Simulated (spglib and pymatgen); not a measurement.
Film: MoIr, Pmma (No. 51), a = 4.4459 Å, b = 2.7609 Å, c = 4.8210 Å, α = β = γ = 90.00°.

Substrate: Pt, Fm-3m (No. 225), a = b = c = 3.9432 Å, α = β = γ = 90.00°; face (001).

**Question.** Find a small coincidence cell for low-index faces of MoIr on Pt (001), and its misfit.

**Answer.** Several could match; the one computed here: lattice matching after Zur and McGill, cells up to 250 Å², about 3 % in length and 1 % in angle, strain as put on the film; geometry alone, chemistry at the interface ignored.

```tsv
film face	film meshes	substrate meshes	area (Å²)	side 1 (Å)	side 2 (Å)	angle (°)	strain 1 (%)	strain 2 (%)
(100)	4	7	54.4	2.79	19.52	90.0	+1.0	+1.2
(010)	7	19	147.7	10.05	15.02	78.1	-0.6	-0.8
(001)	5	8	62.2	2.79	22.31	90.0	+1.0	+0.3
(110)	6	19	147.7	11.50	13.94	67.2	-0.2	-2.0
```

Pt: The structure is the DFT-relaxed one (GGA, GGA+U or r2SCAN) of Materials Project entry mp-126.

The structure is the DFT-relaxed one (GGA, GGA+U or r2SCAN) of Materials Project entry mp-11481. Analysis: spglib and pymatgen, 0.01 Å.
